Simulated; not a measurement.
Ru (dhcp (α-La type), P6_3/mmc) at seven volumes, PBEsol in a plane-wave PAW code, shape and atoms relaxed at each. One row is withheld.

```
V (Å³/atom)  P (GPa)
-----------  -------
12.170         40.48
12.571             ?
12.972         11.24
13.373          0.00
13.775         -9.45
14.176        -17.37
14.577        -23.99
```

**Question.** Fit the shown pressures and predict the withheld one.

**Answer.** P = (3/2)B₀(x^(7/2) − x^(5/2))[1 + (3/4)(B′ − 4)(x − 1)] with x = (V₀/V)^(2/3). Least squares on the six rows gives V₀ = 13.373 Å³/atom, B₀ = 342 GPa, B′ = 4.80. At V = 12.571, x = 1.0421 and P = 24.54 GPa. The run itself gave 24.61 GPa.

The start of the workflow was typed in or built on a structure type. Its sites differ from those of the usual phase in this space group: another stacking or structure type. The cell was relaxed with PBEsol under the symmetry of its start; of distortions, only those at the zone centre were tested. No spin polarisation was allowed.

Potentials: the earlier of the program's two PAW sets. The files were generated under PBE; for other functionals the program regenerates the frozen cores, and for LDA and PBEsol the local potential too.
